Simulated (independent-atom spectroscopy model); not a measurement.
# X-ray fluorescence of LiAl₃Si₉N₁₄O₂

Material: LiAl₃Si₉N₁₄O₂, density 3.071 g/cm³ (from a DFT-relaxed cell). Calculated with the Sherman equation for a thick sample under monochromatic light: primary fluorescence only, ideal detector. Only a fixed set of main lines is modelled (Kα, Kβ; from Sc Lℓ, Lη, Lα, Lβ1-4,6,15, Lγ1-3; from Gd Mα and Mβ, which are rough), and Siegbahn partners within 80 eV are merged at their weighted mean. Lines under 1 keV or 0.3 % are left out.

Conditions: 40 keV photons, incidence 45°, take-off 45° from the surface.

```tsv
energy (keV)	assignment	relative intensity	depth (μm)
1.487	Al Kα1,2	21.9	3.0
1.554	Al Kβ1,3	0.33	3.4
1.740	Si Kα1,2	100.0	2.5
1.836	Si Kβ1,3	3.2	2.9
```

The depth is the 1/e sampling depth of each line in this geometry.

**Question.** How do the shares of the listed intensity compare with the atomic fractions?

**Answer.** Si: 82.3 % of the intensity, 31.0 % of the atoms; Al: 17.7 % of the intensity, 10.3 % of the atoms. Excitation, fluorescence yield and absorption in the matrix differ from line to line. No peak is listed for Li, N, O (not excited, outside the range or under the cut).
